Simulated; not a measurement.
A generator proposed this cell of Si3As4.

```cif
data_structure
_symmetry_space_group_name_H-M 'P 1'
_symmetry_Int_Tables_number 1
_cell_length_a 7.2840
_cell_length_b 7.2840
_cell_length_c 7.2840
_cell_angle_alpha 109.471
_cell_angle_beta 109.471
_cell_angle_gamma 109.471
_cell_volume 297.50
loop_
_atom_site_label
_atom_site_type_symbol
_atom_site_fract_x
_atom_site_fract_y
_atom_site_fract_z
_atom_site_occupancy
Si1 Si 0.25000 0.12500 0.87500 1
Si2 Si 0.87500 0.25000 0.12500 1
Si3 Si 0.75000 0.37500 0.62500 1
Si4 Si 0.62500 0.75000 0.37500 1
Si5 Si 0.12500 0.87500 0.25000 1
Si6 Si 0.37500 0.62500 0.75000 1
As1 As 0.55520 0.55520 0.55520 1
As2 As 0.44480 0.50000 0.00000 1
As3 As 0.50000 0.00000 0.94480 1
As4 As 0.00000 0.44480 0.50000 1
As5 As 0.94480 0.50000 0.00000 1
As6 As 0.05520 0.05520 0.05520 1
As7 As 0.00000 0.94480 0.50000 1
As8 As 0.50000 0.00000 0.44480 1
```

Theory: DFT PBE, scalar-relativistic, plane waves, PAW. Settings: cutoff 420 eV, Γ-centred mesh 4×4×4 on the computed 14-atom cell, Gaussian smearing of 0.10 eV; no spin polarisation.

Formation energies are uncorrected and refer to the elements' standard structures at the same level.

**Question.** What does a single point on this coarse mesh give?

**Answer.** The pressure is 8.0 GPa (it wants to expand), the largest force is 0.54 eV/Å, and the energy is +0.37 eV/atom against the elements. The shortest distance is 2.28 Å.

**Question.** Is it a good guess?

**Answer.** A rough one: relaxing gains about 0.23 eV/atom (the start's value is from the coarse mesh, so the gain is rough) in 9 ionic steps and ends at +0.15 eV/atom on the finer mesh. The symmetry stays I-43d (No. 220). The volume per atom grows by 2.0 %, from 21.2 to 21.7 Å³. The shortest distance goes from 2.28 Å (Si–As) to 2.42 Å (Si–As). Conventional cell: a = 8.466 Å. Around Si lie 4 As at 2.42 Å; around As lie 3 Si at 2.42 Å.

The last run used a 6×6×6 mesh for its 14-atom cell and Gaussian smearing of 0.10 eV. The reference form of As is held partly by dispersion forces, which this level lacks. The relaxation can't lower the symmetry of the start, and the grade says only how near the guess is to its own end. A structure relaxed within its symmetry needn't be a true minimum.

Wall times with 14 atoms in the input, where recorded: PBE single point, 33 s; PBE cell relaxation (2 runs), 2.1 to 4.1 min each. They ran on one thread of Intel Xeon at 2.5 GHz (Skylake/Cascade Lake). Launch command: `dft run input.yaml --threads 1 --pin off --max-ram 2560MiB --backend cpu --events-out ev --progress --plain --runs-dir out`. This isn't a like-for-like benchmark. The hosts were shared with other jobs. The program was a development build.
